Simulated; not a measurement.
Problem. Band gap from LDA minus that from PBE (eV), each on its own relaxed cell (plane waves, PAW; no spin–orbit coupling, no Hubbard U), over 17 phases of the class «oxides of main-group metals» (silicon and zinc are counted in): what sign and size do you expect?

Solution. Mean 0.08 eV, median 0.06 eV, mean absolute 0.35 eV; eight in ten lie between -0.34 and 0.52 eV, and 53 % are above zero.

Some cases that may be named, with their rank among the 17 from the lowest: PbO, P4/nmm (Pb on 2c, O on 2a) -0.75 eV (rank 1); BaO, rock salt -0.42 eV (rank 2); SrO, rock salt -0.20 eV (rank 6); ZnO, wurtzite 0.06 eV (rank 9); MgO, rock salt 0.57 eV (rank 16); SiO2, rutile 0.77 eV (rank 17).

The phases are those computed here (of each formula those with measured values and the lowest at some level), not a balanced benchmark, and neither functional is the truth. Pairs that end in unlike spin orders or unlike minima (c/a over 6 % apart, 30 % for weakly bound crystals), magnets with 4f shells, solids of gases and phases set aside for tests are left out.

5 are weakly bound layers, chains or molecules. 1 relaxed far from the usual cell at some level.

Not the usual ambient phase: SiO2, rutile. Relaxed far from the usual cell of the phase: PbO, P4/nmm (Pb on 2c, O on 2a) with PBE. Weakly bound layers, chains or molecules computed without a dispersion correction, so cells and soft constants are ill determined: PbO, P4/nmm (Pb on 2c, O on 2a) with LDA; PbO, P4/nmm (Pb on 2c, O on 2a) with PBE. All cells were relaxed under the symmetry of their starts (and spin orders); stability against distortions was not tested throughout. Scalar-relativistic: spin–orbit coupling is off unless named, which matters more the heavier the elements.

Potentials: the later of the program's two PAW sets.

The program is a plane-wave DFT code.
